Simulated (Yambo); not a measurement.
Yambo run on Rb$_{2}$Te (anti-fluorite, space group Fm-3m, No. 225). The wavefunctions are norm-conserving PBE (stringent potentials; Quantum ESPRESSO, 107 Ry, scalar-relativistic) ones on a 2×2×2 mesh (21 occupied bands); a = 5.961 Å, b = 5.961 Å, c = 5.961 Å, α = 60.00°, β = 60.00°, γ = 60.00°.

Yambo input:

```
rim_cut
gw0
dyson
el_el_corr
HF_and_locXC
cohsex
em1s
RandQpts= 1000000
RandGvec= 1 Ry
EXXRLvcs= 106.6 Ry
VXCRLvcs= 426.4 Ry
Chimod= "HARTREE"
% BndsRnXs
 5 | 672 |
%
NGsBlkXs= 15 Ry
% LongDrXs
 1.0 | 1.0 | 1.0 |
%
ExtendOut
% QPkrange
 1 | 1 | 21 | 22 |
 3 | 3 | 21 | 21 |
%
```

k points by index: 1 = Γ, 3 = X.

The o-*.qp file then holds:

```
#    K-point    Band    Eo [eV]    E [eV]    E-Eo [eV]    Vxc [eV]    Vnlxc [eV]    Sc|Eo [eV]    Re(Z)    Im(Z)
#
    1    21    -0.241744    -3.661478    -3.419733    -10.93591    -13.48408    -0.871557    1.000000    0.000000
    1    22    1.988249    1.207817    -0.780432    -6.065545    -2.904284    -3.941693    1.000000    0.000000
    3    21    0.000000    -3.497928    -3.497928    -11.43597    -13.98694    -0.946950    1.000000    0.000000
```
(The two width columns are left out.) Convergence of these settings isn't established.

Spin-orbit coupling is not included.

Geometry relaxed with PBEsol.

The structure is a Materials Project entry; no match was found in the copy of COD used, and its stability was not checked.
